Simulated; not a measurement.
Ta2BN in space group R-3m (No. 166; Ta on 6c, N on 3b, B on 3a), r²SCAN (plane waves, PAW), all energies at zero smearing, with the estimated change up to a 700 eV cutoff added, with one set of potentials and settings (totals compare only within such a set). Cell of 4 atoms (2 Ta, 1 N, 1 B): -20435.324 eV.

| element | reference phase | E (eV/atom) |
|---|---|---|
| Ta | Im-3m, 1 atoms in the cell | -9945.1755 |
| N | Pa-3, 8 atoms in the cell | -384.8341 |
| B | R-3m, 12 atoms in the cell | -156.5545 |

Formation energy per atom, worked out: (-20435.324 − 2×(-9945.1755) − 1×(-384.8341) − 1×(-156.5545))/4 = -0.896 eV/atom (-86 kJ per mol of atoms), at 0 K, without zero-point energy or fitted corrections.

The start of the workflow was typed in or built on a structure type; neither database checked (COD, Materials Project) lists it. Its standing as an ambient phase is unchecked. The r²SCAN relaxation kept the symmetry of its start; whether a distortion lowers the energy is not shown. No spin polarisation was allowed. The references are the lowest solids computed at this level, not always the standard phases (solids in place of the gases). Spin–orbit coupling is left out wherever it is not named.

Potentials: the earlier of the program's two PAW sets. The files were generated under PBE; for other functionals the program regenerates the frozen cores, and for LDA and PBEsol the local potential too.
